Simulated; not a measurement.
# Ac3Au in the antiAuCu3 structure

Computed with an electronic-structure code (plane waves, PAW, 600 eV cutoff): PBEsol, scalar-relativistic, no spin polarisation, Γ-centred 6×6×6 mesh, 0.05 eV Gaussian smearing; PAW files: the program's generated set soft_2.

```yaml
crystal:
  lattice:
    - [5.12960, 0.00000, 0.00000]
    - [0.00000, 5.12960, 0.00000]
    - [0.00000, 0.00000, 5.12960]
  atoms:
    - { symbol: Ac, position: [0.00000, 0.50000, 0.50000] }
    - { symbol: Ac, position: [0.50000, 0.50000, 0.00000] }
    - { symbol: Ac, position: [0.50000, 0.00000, 0.50000] }
    - { symbol: Au, position: [0.00000, 0.00000, 0.00000] }
```

This is a trial structure made by placing the elements on a prototype's sites, so it needn't be the stable form.

The cell is relaxed to zero pressure at this level.

Path: Γ–X–M–Γ–R–X | R–M, with Γ = (0.000, 0.000, 0.000), X = (0.000, 0.500, 0.000), M = (0.500, 0.500, 0.000), R = (0.500, 0.500, 0.500) in reciprocal vectors of the calculation's cell.

Question: Is it a metal or an insulator, and if it has a gap, where are the band edges on this path?

Answer: A metal: bands cross the Fermi level.

Bands as a text map, energy in eV from the Fermi level (dashes), each leg drawn with the same width:
```
  1.71 |  ******  *****     *      ***    ***********
  1.43 |    ******     *  **  *  ** ****  *****  *   
  1.14 |      *  *    *  *       * * ******   *   ***
  0.86 |     *    *  * ** *      ***   * *     *     
  0.57 |    *     ***   **     **     * *       *    
  0.29 |   *       ******       *      * *      ** **
  0.00 |-**--****--*-***-***---*--*----*--**------***
 -0.29 |*****    **  * *   *******     * **      *   
 -0.57 |*************   *******   *   *   **    * *  
 -0.86 |   *       *******     * *      **     *   **
 -1.14 |    *    **  ***        *  *******  *********
 -1.43 |     ****   *   *          *  **  **         
 -1.71 |           *              *     *            
 -2.00 |          *      *               *           
 -2.29 |    ***  *        *     **                   
 -2.57 |       **              *          **         
 -2.86 |   *               *                         
 -3.14 |***                 ***                      
 -3.43 |       **********        *      ****      ***
 -3.71 |     **************     *********************
 -4.00 |**************************** *******  *******
 -4.29 |***  *           * **** ***** *     ** *     
 -4.57 |    *             *         **      ***      
 -4.86 |   *               *   *                     
 -5.14 |  *                   *                      
 -5.43 |**                  **                       
 -5.71 |                                             
 -6.00 |                                             
        Γ      X      M      Γ      R      XR       M
```

It took of the order of 90 core-seconds on a shared host.

These numbers lack spin–orbit coupling.
